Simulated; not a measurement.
Data:

ZrSi:
Space group Cmcm (No. 63); a = 3.773 Å, b = 9.960 Å, c = 3.770 Å, α = β = γ = 90.00°

```csv
atom,site,symmetry,x,y,z
Zr,4c,m2m,0.0000,0.3549,0.2500
Si,4c,m2m,0.0000,0.0786,0.2500
```
(The calculation used a cell of 4 atoms; values per cell refer to that cell.)

This is the PBE-relaxed structure.

Question: All from PBE in a plane-wave PAW code, unless another level is named. Give the electronic character.

Answer: metallic (no gap).

Question: Predict the formation energy from the elements (no fitted shifts).

Answer: -0.95 eV/atom.

Question: Predict the density of states at the Fermi level.

Answer: 0.26 states/eV per atom (mean over ±0.08 eV).

The workflow started from a Materials Project entry (that database holds measured and hypothetical structures alike); the Crystallography Open Database files this formula in space group No. 63, but the cells were not matched. Whether it is the stable phase at ambient conditions was not checked. Symmetry was held in the PBE relaxation; whether a distortion lowers the energy is not shown. No spin polarisation was allowed. The references are the lowest solids computed at this level, not always the standard phases. Scalar-relativistic: spin–orbit coupling is off unless named, which matters more the heavier the elements.

Potentials: the earlier of the program's two PAW sets.
